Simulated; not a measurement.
acetone on a (100) slab of Li (Im-3m (No. 229)), 4 planes, outer planes Li (top) and Li (bottom), 1 a cell of 44.2 Å², relaxed and still whole (its atoms last):

```
CELL_PARAMETERS angstrom
6.65010 0.00000 0.00000
0.00000 6.65010 0.00000
0.00000 0.00000 24.79578
ATOMIC_POSITIONS crystal
Li 0.25000 0.75000 0.32264
Li 0.25000 0.25000 0.32264
Li 0.75000 0.75000 0.32264
Li 0.75000 0.25000 0.32264
Li 0.50000 0.50000 0.38968
Li 0.50000 0.00000 0.38968
Li 0.00000 0.50000 0.38968
Li 0.00000 0.00000 0.38968
Li 0.74993 0.24952 0.45782
Li 0.74998 0.75047 0.45588
Li 0.25011 0.26578 0.46199
Li 0.25006 0.73073 0.46188
Li 0.00764 0.99123 0.52969
Li 0.97095 0.50462 0.54341
Li 0.49230 0.99098 0.52975
Li 0.52954 0.50428 0.54348
C 0.55572 0.30698 0.65970
C 0.75076 0.37228 0.63673
C 0.94622 0.30771 0.65959
O 0.75044 0.45118 0.58919
H 0.44273 0.42837 0.65788
H 0.56741 0.25134 0.70122
H 0.49267 0.18324 0.63385
H 0.00968 0.18431 0.63368
H 0.05867 0.42962 0.65775
H 0.93504 0.25191 0.70110
```

Method: DFT PBE+D3(BJ), scalar-relativistic, plane waves, PAW. Settings: cutoff 420 eV, Γ-centred mesh 3×3×1 on the computed 26-atom cell, Gaussian smearing of 0.10 eV; no spin polarisation. The cell repeats along c with a dipole correction in the vacuum.

It binds with 1.18 eV a molecule against the clean slab and the free molecule (no zero-point or thermal terms); its shortest contact is O–Li 1.89 Å. Take first-order desorption with no barrier to adsorption, no reaction on the face and an assumed prefactor of 10^13 s⁻¹.

Question: How long does a molecule stay at 400 K?

Answer: τ = ν⁻¹·exp(E/k_BT) with k_BT = 0.0345 eV: E/k_BT = 34.2, so τ ≈ 7×10^1 s. It outlasts a purge of seconds.

Question: Where does its peak lie in a desorption experiment heated at 5 K/s?

Answer: The peak obeys E/(k_B·T_p²) = (ν/β)·exp(−E/k_BT_p). Solving gives T_p ≈ 442 K (E/k_BT_p = 31.0). An error of 0.1 eV in E moves it by about 37 K, and larger molecules have larger prefactors, which lowers it.

Question: Is this physisorption or chemisorption?

Answer: The tightest contact, O–Li 1.89 Å, is 0.97 times the sum of covalent radii, and deformation and lateral interaction add up to +0.46 eV. This is chemisorption.

The molecule may also break up before it leaves, which wasn't tried.

Spin polarisation was left out, and a magnetic state may lie lower.

Wall-clock times, where recorded: PBE+D3(BJ) cell relaxation, 1.9 s on one thread; PBE+D3(BJ) single point (3 runs, 10 to 26 atoms), 3.5 to 8.4 s each on 2 threads; PBE+D3(BJ) relaxation (5 runs, 10 to 26 atoms), 10 s to 6.9 min each on 2 to 4 threads. They ran on various AMD EPYC, Arm Neoverse and Intel Xeon processors. Launch command of the longest: `dft run input.yaml --threads 2 --pin off --max-ram 6144MiB --backend cpu --events-out ev --progress --plain --runs-dir out`. Each time covers all that its run computed. The hosts were shared, and the program was a development build.
